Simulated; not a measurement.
According to PBEsol (plane waves, PAW), TaAs in the tetragonal phase (I4_1md; Ta on 4a, As on 4a) relaxes to a = 3.429 Å, c = 11.584 Å. As has 6 nearest neighbours from 2.59 Å (trigonal prismatic). Its formation energy from the elements is -0.61 eV/atom, with no fitted shifts.

Electronic character: no gap, with almost no states at the Fermi level (zero-gap or semimetallic).

An equation-of-state fit gives a bulk modulus of 189 GPa. The highest mode at Γ lies at 262 cm⁻¹.

The cell was relaxed with PBEsol under the symmetry of its start; of distortions, only those at the zone centre were tested. No spin polarisation was allowed. A small band overlap can be real or an error of a semilocal functional. As this level gives no gap, phonon frequencies hold no LO–TO term and depend on the k-mesh and smearing (Fermi–Dirac, 0.1 eV here). The references are the lowest solids computed at this level, not always the standard phases. Scalar-relativistic: spin–orbit coupling is off unless named, which matters more the heavier the elements.

Potentials: the earlier of the program's two PAW sets. The files were generated under PBE; for other functionals the program regenerates the frozen cores, and for LDA and PBEsol the local potential too.
